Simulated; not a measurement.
## Is this SnPb2O3 stable against decomposition?

Computed with DFT PBE, scalar-relativistic, plane waves, PAW. Settings: cutoff 420 eV, Γ-centred meshes spaced at most about 0.3 Å⁻¹ (2π included), Gaussian smearing. No spin polarisation.

Formation energies are uncorrected and refer to the elements' standard structures at the same level (O₂ as a molecule). The references include grey tin.

Temperature and zero-point effects are left out. No dispersion correction is applied, so the spacing and binding between layers, chains or molecules are poorly described (SnPb2O3 P4/nmm, SnO P4/nmm). Spin–orbit coupling, which can matter for Pb, is left out.

The competitors are the elements and 14 reference phases of this chemical system (from databases or known types, among them Pb2O, Pb2O3, Pb3O4, PbO, PbO2, Sn2O, Sn3O, Sn3O4), relaxed at the same level; other known phases may be missing.

The candidate was reached from: Pb/Sn ordered on a cell of SnO.

```yaml
crystal:
  lattice:
    - [3.98710, 0.00000, 0.00000]
    - [0.00000, 3.98710, 0.00000]
    - [0.00000, 0.00000, 16.40800]
  atoms:
    - { symbol: Sn, position: [0.00000, 0.50000, 0.74131] }
    - { symbol: Sn, position: [0.50000, 0.00000, 0.25869] }
    - { symbol: Pb, position: [0.00000, 0.50000, 0.07409] }
    - { symbol: Pb, position: [0.00000, 0.50000, 0.40125] }
    - { symbol: Pb, position: [0.50000, 0.00000, 0.92591] }
    - { symbol: Pb, position: [0.50000, 0.00000, 0.59875] }
    - { symbol: O, position: [0.00000, 0.00000, 0.67333] }
    - { symbol: O, position: [0.00000, 0.00000, 0.00000] }
    - { symbol: O, position: [0.00000, 0.00000, 0.32667] }
    - { symbol: O, position: [0.50000, 0.50000, 0.67333] }
    - { symbol: O, position: [0.50000, 0.50000, 0.00000] }
    - { symbol: O, position: [0.50000, 0.50000, 0.32667] }
```

**Question.** Into what would it decompose?

**Answer.** Its formation energy is -1.141 eV/atom. The lowest competing mixture at this composition is this:

```json
{"phase": "Pb", "space group": "-", "source": "element", "share of atoms": "0.1111", "ΔE_f (eV/atom)": "-0.0066"}
{"phase": "SnO", "space group": "P4/nmm (No. 129)", "source": "COD", "share of atoms": "0.1111", "ΔE_f (eV/atom)": "-1.261"}
{"phase": "SnPb2O4", "space group": "P4_2/mbc (No. 135)", "source": "Materials Project", "share of atoms": "0.7778", "ΔE_f (eV/atom)": "-1.355"}
```

The lowest database cell of Pb (-0.0066) lies slightly below the reference, hence the non-zero entry.

The mixture lies at -1.195 eV/atom, and the candidate lies 54 meV/atom above it. The candidate matches no cell in the subsets of the Crystallography Open Database and the Materials Project at hand. It is metastable at best. Whether it is a true minimum wasn't tested by phonons.
